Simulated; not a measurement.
Input:

Input:
```yaml
crystal:
  lattice:
    - [-2.8817274275, 2.8817274275, 2.8817274275]
    - [2.8817274275, -2.8817274275, 2.8817274275]
    - [2.8817274275, 2.8817274275, -2.8817274275]
  atoms:
    - { symbol: Cs, position: [0.0, 0.0, 0.0] }
kpoints:
  mp_grid: { grid: [10, 10, 10] }
basis: { xc_grid: 2 }
hamiltonian:
  xc: lda
  pseudopotentials: { kind: paw }
scf:
  occupations: { method: gaussian, width: 0.1 }
relax:
  f_tol: 0.01
  max_steps: 60
  cell: { stress_tol: 0.004 }
output: { eigenvalues: true }
```

Output (shortened):

```
Pseudopotential: Cs, paw, valence charge 9
Functional definition: SPW92
Crystal: 1 atoms, lattice volume = 95.724 Å³
Basis set: ecut = 420 eV, 1865 PW (Γ), exchange–correlation on 72×72×72 points (8 copies of the dense FFT grid, shifted against one another)
Bands: 9, of which v1, the nominal top of the filled ones, is band 5 counted from 1 (4 counted from 0)
Symmetry: 48 space group operations
Space group: Im-3m (ITA 229), of the structure as read, at distance tolerance 4.6e-5 Å
k-points: 47 of 1000
SCF iter   1: F=—  HF=-5504.867937 eV  |F-HF|=—  |Δ(HF+E_count)|=         —  Δρ=2.14e-3  dr2=2.77e-3  ethr=1.77e-3  ⟨swp⟩=5.8  Hψ=3426  notcnv=0
preconditioner: auto → Kerker (q_TF=auto, 1.840 Å⁻¹)
SCF iter   2: F=—  HF=-5504.867149 eV  |F-HF|=—  |Δ(HF+E_count)|=   7.88e-4  Δρ=1.14e-3  dr2=8.07e-4  ethr=3.08e-5  ⟨swp⟩=2.8  Hψ=1005  notcnv=0
SCF iter   3: F=—  HF=-5504.867124 eV  |F-HF|=—  |Δ(HF+E_count)|=   2.51e-5  Δρ=1.67e-4  dr2=3.49e-5  ethr=8.97e-6  ⟨swp⟩=2.1  Hψ=602  notcnv=0
SCF iter   4: F=—  HF=-5504.867152 eV  |F-HF|=—  |Δ(HF+E_count)|=   2.80e-5  Δρ=5.05e-5  dr2=4.37e-6  ethr=3.88e-7  ⟨swp⟩=1.6  Hψ=440  notcnv=0
SCF iter   5: F=—  HF=-5504.867155 eV  |F-HF|=—  |Δ(HF+E_count)|=   2.64e-6  Δρ=1.86e-5  dr2=6.18e-7  ethr=4.86e-8  ⟨swp⟩=1.6  Hψ=441  notcnv=0
SCF iter   6: F=-5504.867155 eV  HF=-5504.867155 eV  |F-HF|=2.60e-9  |Δ(HF+E_count)|=   2.02e-8  Δρ=2.67e-6  dr2=1.29e-8  ethr=1.11e-9  ⟨swp⟩=6.0  Hψ=2099  notcnv=0
SCF 1 converged in 6 iterations: F = -5504.867155 eV  dr2 = 1.29e-8
relax step   1: F+E_penalty+E_count = -5504.86715491 eV  Δ(F+E_penalty+E_count) = +0.000e0 eV  max|allowed force component| = 0.000e0 eV/Å  Δτ_max = 0.0000 Å  P = -0.005 GPa  Ω = 95.724 Å³  (6 SCF iters, dr2 threshold 1.00e-7 eV, accepted)
Crystal: 1 atoms, lattice volume = 95.707 Å³
iter 1 solved again at ethr=1.77e-10 eV; its pass at ethr=3.10e-3 eV (dr2=1.59e-8 eV) is discarded
SCF iter   1: F=—  HF=-5504.867155 eV  |F-HF|=—  |Δ(HF+E_count)|=         —  Δρ=2.19e-6  dr2=6.30e-9  ethr=1.77e-10  ⟨swp⟩=2.1  Hψ=3802  notcnv=0
preconditioner: auto → Kerker (q_TF=auto, 1.840 Å⁻¹)
SCF iter   2: F=—  HF=-5504.867155 eV  |F-HF|=—  |Δ(HF+E_count)|=   1.39e-9  Δρ=1.41e-6  dr2=2.98e-9  ethr=7.00e-11  ⟨swp⟩=1.0  Hψ=423  notcnv=0
SCF iter   3: F=-5504.867155 eV  HF=-5504.867155 eV  |F-HF|=2.73e-11  |Δ(HF+E_count)|=  6.93e-10  Δρ=2.20e-7  dr2=6.55e-11  ethr=1.00e-12  ⟨swp⟩=3.1  Hψ=1685  notcnv=0
SCF 2 converged in 3 iterations: F = -5504.867155 eV  dr2 = 6.55e-11
relax step   2: F+E_penalty+E_count = -5504.86715547 eV  Δ(F+E_penalty+E_count) = -5.669e-7 eV  max|allowed force component| = 0.000e0 eV/Å  Δτ_max = 0.0000 Å  P = -0.005 GPa  Ω = 95.707 Å³  energy of the carried Pulay correction = +3.536e-8 eV  (3 SCF iters, …
Crystal: 1 atoms, lattice volume = 95.507 Å³
iter 1 solved again at ethr=3.45e-9 eV; its pass at ethr=3.10e-3 eV (dr2=3.10e-7 eV) is discarded
SCF iter   1: F=—  HF=-5504.867159 eV  |F-HF|=—  |Δ(HF+E_count)|=         —  Δρ=9.15e-6  dr2=1.93e-7  ethr=3.45e-9  ⟨swp⟩=3.1  Hψ=4070  notcnv=0
preconditioner: auto → Kerker (q_TF=auto, 1.840 Å⁻¹)
SCF iter   2: F=—  HF=-5504.867159 eV  |F-HF|=—  |Δ(HF+E_count)|=   3.33e-8  Δρ=6.12e-6  dr2=9.32e-8  ethr=2.14e-9  ⟨swp⟩=1.0  Hψ=423  notcnv=0
SCF iter   3: F=—  HF=-5504.867159 eV  |F-HF|=—  |Δ(HF+E_count)|=   3.39e-8  Δρ=1.34e-6  dr2=2.51e-9  ethr=1.04e-9  ⟨swp⟩=2.3  Hψ=595  notcnv=0
SCF iter   4: F=—  HF=-5504.867159 eV  |F-HF|=—  |Δ(HF+E_count)|=   1.25e-9  Δρ=2.85e-7  dr2=1.21e-10  ethr=2.79e-11  ⟨swp⟩=2.5  Hψ=614  notcnv=0
SCF iter   5: F=-5504.867159 eV  HF=-5504.867159 eV  |F-HF|=6.37e-12  |Δ(HF+E_count)|=  1.04e-10  Δρ=7.91e-8  dr2=9.86e-12  ethr=1.00e-12  ⟨swp⟩=4.0  Hψ=1253  notcnv=0
SCF 3 converged in 5 iterations: F = -5504.867159 eV  dr2 = 9.86e-12
relax step   3: F+E_penalty+E_count = -5504.86715889 eV  Δ(F+E_penalty+E_count) = -3.412e-6 eV  max|allowed force component| = 0.000e0 eV/Å  Δτ_max = 0.0000 Å  P = +0.000 GPa  Ω = 95.507 Å³  energy of the carried Pulay correction = +4.601e-7 eV  (5 SCF iters, …
Crystal: 1 atoms, lattice volume = 95.507 Å³
iter 1 solved again at ethr=6.13e-8 eV; its pass at ethr=3.10e-3 eV (dr2=5.52e-6 eV) is discarded
SCF iter   1: F=—  HF=-5504.867159 eV  |F-HF|=—  |Δ(HF+E_count)|=         —  Δρ=3.03e-7  dr2=4.24e-11  ethr=6.13e-8  ⟨swp⟩=3.3  Hψ=4857  notcnv=0
preconditioner: auto → Kerker (q_TF=auto, 1.840 Å⁻¹)
SCF iter   2: F=—  HF=-5504.867158 eV  |F-HF|=—  |Δ(HF+E_count)|=   1.29e-7  Δρ=7.63e-8  dr2=5.02e-12  ethr=4.71e-13 (applied; sched 1.00e-12)  ⟨swp⟩=3.3  Hψ=873  notcnv=0
SCF iter   3: F=—  HF=-5504.867158 eV  |F-HF|=—  |Δ(HF+E_count)|=  3.64e-12  Δρ=5.19e-8  dr2=2.75e-12  ethr=5.58e-14 (applied; sched 1.00e-12)  ⟨swp⟩=1.0  Hψ=423  notcnv=0
SCF iter   4: F=—  HF=-5504.867158 eV  |F-HF|=—  |Δ(HF+E_count)|=  5.46e-12  Δρ=1.59e-8  dr2=2.33e-13  ethr=3.06e-14 (applied; sched 1.00e-12)  ⟨swp⟩=2.1  Hψ=595  notcnv=0
SCF iter   5: F=-5504.867158 eV  HF=-5504.867158 eV  |F-HF|=9.09e-13  |Δ(HF+E_count)|=  2.73e-12  Δρ=8.87e-9  dr2=3.44e-14  ethr=1.00e-12  ⟨swp⟩=4.3  Hψ=1394  notcnv=0
SCF 4 converged in 5 iterations: F = -5504.867158 eV  dr2 = 3.44e-14
relax step   4: F+E_penalty+E_count = -5504.86715843 eV  Δ(F+E_penalty+E_count) = +4.564e-7 eV  max|allowed force component| = 0.000e0 eV/Å  Δτ_max = 0.0000 Å  P = +0.000 GPa  Ω = 95.507 Å³  stress off target by 8.53e-5 GPa  SCF on the basis re-selected at …
basis re-selected at this cell: Δ(F+E_penalty+E_count) = +4.564e-7 eV, ΔP =  0.000 GPa vs the last step
SCF converged after 5 iterations
Stability not checked: this state was not tested for a lower state beside it, because too few of the mixer's solves of this state at the end of the SCF gave a …
Free energy (F): -5504.867158 eV
Harris-Foulkes:  -5504.867158 eV  (|F-HF|=9.09e-13)
Internal energy: -5504.858294 eV  (E = F + TS)
E sigma→0 (E₀):  -5504.862726 eV
Entropy (-TS):   -0.008865 eV (-8.865 meV/atom)
Fermi energy:    2.852150 eV
--- Per-component energies (eV) ---
  E_band       = -85.748962
  E_kinetic    = 141.276334
  E_local      = -360.779033  (includes V_loc(G=0)·N_el)
  E_nonlocal   = 32.779671
  E_hartree    = 124.576831
  E_xc         = -171.444014
  E_vxc        = -124.831262  (∫ρ·V_xc dr)
  E_paw        = -4903.018524  (= ΣΔE_a)
  E_vpaw       = -23.348331  (= ΣTr[D̂ρ^β])
  E_aug_tail   = -0.000001  (compensation charges beyond the density's cutoff)
  E_ewald      = -368.520113
  E_core_change = 0.270556  (= ΣΔE_core)
  E_smearing   = -0.008865  (= −TS)
  E_closure    = 0.000000  (closes the sum)
  Σ components = -5504.867158   (vs F -5504.867158, Δ=0.00e0)
  [band-id]    e_kinetic+e_local+e_nonlocal+2·e_hartree+e_vxc+e_vpaw+e_augmentation_tail = -85.748961   (vs E_band -85.748962, Δ=1.00e-6)
--- Forces (eV/Å), atoms counted from 1 ---
  atom   1  Cs     0.00000000     0.00000000     0.00000000
  max |Σ_I F_I| component: 0.0 eV/Å
--- Stress (GPa, compression-positive) ---
        0.000085       0.000000       0.000000
        0.000000       0.000085       0.000000
        0.000000       0.000000       0.000085
  P = ⅓ Tr σ = 0.0001 GPa (0.001 kbar)
--- Band table (eV; the first three rows and the last of 47) ---
  k-point 0: bands = ["-20.9529", "-7.5759", "-7.5759", "-7.5759", "0.9682", "5.3896", "5.3896", "5.3896", "6.4408"]
  k-point 1: bands = ["-20.9513", "-7.6023", "-7.5841", "-7.5761", "1.1038", "5.2522", "5.2755", "5.5250", "6.2306"]
  k-point 2: bands = ["-20.9473", "-7.6698", "-7.6053", "-7.5764", "1.4836", "4.8575", "4.9605", "5.9242", "6.1800"]
  k-point 46: bands = ["-20.9245", "-7.7573", "-7.7573", "-7.7573", "3.3419", "3.3419", "6.3472", "6.3472", "6.3472"]
--- Relaxed structure (3 steps of the walk, 3 accepted, 1 SCFs on fresh bases) ---
  F+E_penalty+E_count = -5504.86715843 eV   max|allowed force component| = 0.000e0 eV/Å   (the final SCF, on the basis selected at the relaxed cell)
  cell:  # Å, volume = 95.5073 Å³
    - [-2.879556119733923, 2.879556119733923, 2.879556119733923]
    - [2.879556119733923, -2.879556119733923, 2.879556119733923]
    - [2.879556119733923, 2.879556119733923, -2.879556119733923]
  atoms:
    - { symbol: Cs, position: [0.0, 0.0, 0.0] }
```

Cost: roughly 9 core-seconds on shared cores.

The LDA relaxation kept the symmetry of its start. Scalar-relativistic: spin–orbit coupling is off unless named, which matters more the heavier the elements.

Potentials: the later of the program's two PAW sets.

The program is a plane-wave DFT code.
